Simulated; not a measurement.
**Stress against strain in Hf**

```
CELL_PARAMETERS angstrom
0.00000 2.22000 2.22000
2.22000 0.00000 2.22000
2.22000 2.22000 0.00000
ATOMIC_POSITIONS crystal
Hf 0.00000 0.00000 0.00000
```

The cell is COD entry 1534929, as deposited and not checked against the literature; nothing was relaxed.

No spin–orbit coupling, which matters for the heavy atoms here.

Method: DFT, PBEsol, all-electron LAPW, scalar-relativistic.

The runs use a Γ-centred 16×16×16 k mesh, Fermi–Dirac smearing of 0.03 eV, basis error target 0.25 meV/atom, no spin polarisation.

The strain is applied along the Cartesian axes of the cell as listed (the other components stay zero). Fractional coordinates are held (clamped ions).

σ is the change of stress from the unstrained cell, whose pressure is -1.60 GPa (positive in compression); in σ tension is positive, so slopes are stress–strain coefficients at that pressure. In a metal the k mesh adds noise.

Only quantities that a quadratic follows smoothly over the whole series are listed; rougher ones are left out.

| εxx = εyy | σzz (GPa) | σxx (GPa) |
| --- | --- | --- |
| -0.0200 | -4.09 | -4.59 |
| 0.0000 | 0.00 | 0.00 |
| 0.0100 | 1.85 | 1.99 |
| 0.0200 | 3.42 | 3.89 |

Fit the series and read off the stiffness at zero strain.

Least-squares fits y = p0 + p1 x + p2 x² to the rows give σzz (GPa): p1 = 188, p2 = -890; σxx (GPa): p1 = 212, p2 = -840. So 2 C12 = 188 GPa and C11 + C12 = 212 GPa.

One run, at εxx = εyy = -0.0100, is withheld. Predict its row.

The fits give -1.95, -2.22; the run gave -2.05, -2.15.

Cost: 5 timed runs behind this took 14 to 33 s of wall time each (median 29 s), on one thread of Intel Xeon 6975P-C (Granite Rapids). Launch command: `dft run input.yaml --threads 1 --pin off --max-ram 3072MiB --backend cpu --events-out ev --progress --plain --runs-dir out`. The hosts were shared, so the times are rough. The program was a development build.
